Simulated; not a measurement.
MgSe (zinc blende, F-43m) at seven volumes, PBEsol in a plane-wave PAW code, scaled uniformly. One row is withheld.

| V (Å³/atom) | P (GPa) | gap on the k-mesh (eV) |
|---|---|---|
| 23.805 | 5.43 | 2.93 |
| 24.590 | 3.33 | 2.79 |
| 25.375 | 1.54 | 2.65 |
| 26.160 | 0.00 | 2.52 |
| 26.945 | ? | ? |
| 27.729 | -2.46 | 2.28 |
| 28.514 | -3.43 | 2.17 |

Problem. Fit the shown pressures and predict the withheld one.

Solution. P = (3/2)B₀(x^(7/2) − x^(5/2))[1 + (3/4)(B′ − 4)(x − 1)] with x = (V₀/V)^(2/3). Least squares on the six rows gives V₀ = 26.159 Å³/atom, B₀ = 47.5 GPa, B′ = 4.08. At V = 26.945, x = 0.9805 and P = -1.32 GPa. The run itself gave -1.32 GPa.

Problem. Do the same for the gap.

Solution. A parabola in y = ln(V/V₀) gives E_g = 2.52 + (-4.2)y + (2)y² eV; at y = 0.0296 that is 2.40 eV. The run gave 2.40 eV.

The cell is a constructed one: a structure type filled with these elements; the Crystallography Open Database copy checked does not list it. COD files the formula under space group No. 225, so this cell is another polymorph or a model. Whether it is the stable phase at ambient conditions was not checked. The cell was relaxed with PBEsol under the symmetry of its start; its stability against distortions is not shown here. Spin–orbit coupling is left out wherever it is not named.

Potentials: the later of the program's two PAW sets.
